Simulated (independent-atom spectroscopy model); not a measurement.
## X-ray reflectivity of LiF / Si

Model calculation of the specular X-ray reflectivity by Parratt recursion with Névot-Croce roughness and Henke factors; no beam divergence or background; θ is the grazing angle of incidence, not 2θ. Photon energy 17479.3 eV; layers from the top.

```tsv
layer	density (g/cm³)	thickness (nm)	roughness of its top (nm)
LiF	2.42	7.77	0.73
Si	2.33	substrate	0.32
```

(θ (°), log₁₀ R): (0.100, -0.02), (0.150, -1.75), (0.200, -2.39), (0.250, -2.82), (0.300, -3.21), (0.350, -3.61), (0.400, -3.98), (0.450, -4.26), (0.500, -4.49), (0.550, -4.75), (0.600, -5.08), (0.650, -5.45), (0.700, -5.71), (0.750, -5.87), (0.800, -6.09), (0.850, -6.45), (0.900, -6.96), (0.950, -7.30), (1.000, -7.30), (1.050, -7.42), (1.100, -7.79), (1.150, -8.60)

The reflectivity stays below one half from 0.15° on. Away from its ends the grid shows no minima deeper than 0.02 in log₁₀ R, and log₁₀ R is -8.6 at 1.15°.
